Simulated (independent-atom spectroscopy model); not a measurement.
# Angle-resolved photoemission from 0.41 nm Al₂O₃ on SiO₂

Calculated: angle-resolved photoelectron peak ratio of a uniform film on a substrate, with effective attenuation lengths from TPP-2M inelastic mean free paths (nominal band gaps) corrected for elastic scattering by the single-scattering albedo, Dirac-Hartree-Slater cross sections, magic-angle geometry in the dipole approximation. Angles are from the surface normal. Film Al₂O₃ (3.53 g/cm³) on SiO₂ (2.2 g/cm³), photon energy 1253.6 eV, peaks Al 2s (film) and Si 2s (substrate).

Attenuation lengths: 2.50 nm for the film peak in the film, 2.43 nm for the substrate peak in the film and 2.93 nm in the substrate.

The ratio is R = R∞·[1 − exp(−d/(L_f cos θ))]/exp(−d/(L_s cos θ)), with L_f and L_s the first two lengths and R∞ = 1.282 the ratio of the bulk signals, which holds the third.

| emission angle (°) | film/substrate ratio |
| --- | --- |
| 0 | 0.230 |
| 10 | 0.234 |
| 20 | 0.246 |
| 30 | 0.269 |
| 40 | 0.308 |
| 45 | 0.337 |
| 50 | 0.376 |
| 55 | 0.428 |
